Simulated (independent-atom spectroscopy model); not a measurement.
**X-ray reflectivity of Ir / AlN / Si**

Calculated: specular X-ray reflectivity by Parratt recursion with Névot-Croce roughness and Henke factors; no beam divergence or background; θ is the grazing angle of incidence, not 2θ. Photon energy 8047.8 eV; layers from the top.

| layer | density (g/cm³) | thickness (nm) | roughness of its top (nm) |
| --- | --- | --- | --- |
| Ir | 20.33 | 3.18 | 0.28 |
| AlN | 2.78 | 14.2 | 0.43 |
| Si | 2.33 | substrate | 0.3 |

```
θ (°)  log₁₀ R
  0.1    -0.02
 0.15    -0.03
  0.2    -0.04
 0.25    -0.09
  0.3    -0.18
 0.35    -0.27
  0.4    -0.34
 0.45    -0.41
  0.5    -0.50
 0.55    -0.60
  0.6    -0.70
 0.65    -0.79
  0.7    -0.89
 0.75    -1.00
  0.8    -1.13
 0.85    -1.25
  0.9    -1.36
 0.95    -1.49
    1    -1.64
 1.05    -1.81
  1.1    -1.97
 1.15    -2.14
  1.2    -2.32
 1.25    -2.54
  1.3    -2.80
 1.35    -3.08
  1.4    -3.35
 1.45    -3.61
  1.5    -3.85
 1.55    -3.85
  1.6    -3.65
 1.65    -3.50
  1.7    -3.41
 1.75    -3.36
  1.8    -3.32
 1.85    -3.28
  1.9    -3.26
 1.95    -3.27
    2    -3.31
 2.05    -3.35
  2.1    -3.38
 2.15    -3.43
  2.2    -3.49
 2.25    -3.58
  2.3    -3.68
 2.35    -3.77
  2.4    -3.85
 2.45    -3.96
  2.5    -4.10
 2.55    -4.25
  2.6    -4.39
 2.65    -4.50
  2.7    -4.62
 2.75    -4.76
  2.8    -4.88
 2.85    -4.91
  2.9    -4.89
 2.95    -4.88
    3    -4.89
 3.05    -4.88
```

The reflectivity stays below one half from 0.4° on. Away from its ends the grid shows 2 minima deeper than 0.02 in log₁₀ R, and log₁₀ R is -4.9 at 3.05°.
